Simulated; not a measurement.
# Computed properties of TaGe2

TaGe2:
```
TaGe2
1.0
    4.63173     0.00000     0.00000
   -2.31587     4.01120     0.00000
    0.00000     0.00000     2.69856
Ta Ge
1 2
Direct
  0.00000   0.00000   0.00000
  0.33333   0.66667   0.50000
  0.66667   0.33333   0.50000
```

Space group P6/mmm (No. 191); conventional cell a = b = 4.6317 Å, c = 2.6986 Å, α = β = 90.00°, γ = 120.00°.

Method: r²SCAN in a plane-wave PAW code. The cell and atoms are relaxed at this level. Other levels are named where they apply.

Cell and energy:

| Property | Result |
|---|---|
| Volume per atom | 16.71 Å³ |
| Density | 10.80 g/cm³ |
| Formation energy from the elements (no fitted shifts) | 0.32 eV/atom |

Electronic structure:

| Quantity | Value |
|---|---|
| Electronic character | metallic (no gap) |
| Density of states at the Fermi level | 0.49 states/eV per atom (mean over ±0.08 eV) |
| Gap with spin–orbit coupling | none (metallic) |

Mechanics:

| Quantity | Value |
|---|---|
| Bulk modulus (Birch–Murnaghan fit) | 130 GPa |
| Pressure derivative B′ | 5.2 |
| Elastic constants (relaxed ions, GPa) | C11 = 231, C12 = 90.0, C13 = 58.7, C33 = 357, C44 = -26.4 |
| Mechanical stability | unstable (C has a negative eigenvalue) |

Charges:

| Item | Result |
|---|---|
| Bader charges | Ta +0.83, Ge -0.41 e |

A made-up cell: these elements were put on the sites of a structure type; neither database checked (COD, Materials Project) lists it. COD files the formula under space group No. 180, so this cell is another polymorph or a model. It is not the stable phase at this level: its formation energy is positive, so it lies above the separate elements, and it is unstable to shear (C44 < 0). The r²SCAN relaxation kept the symmetry of its start. No spin polarisation was allowed. As this level gives no gap, shear constants depend on the k-mesh and smearing (Fermi–Dirac, 0.1 eV here). On the denser mesh and wider smearing of the elastic run this cell carries a stress of 0.7 GPa. The references are the lowest solids computed at this level, not always the standard phases. Spin–orbit coupling is left out wherever it is not named.

Potentials: the earlier of the program's two PAW sets. The files were generated under PBE; for other functionals the program regenerates the frozen cores, and for LDA and PBEsol the local potential too.
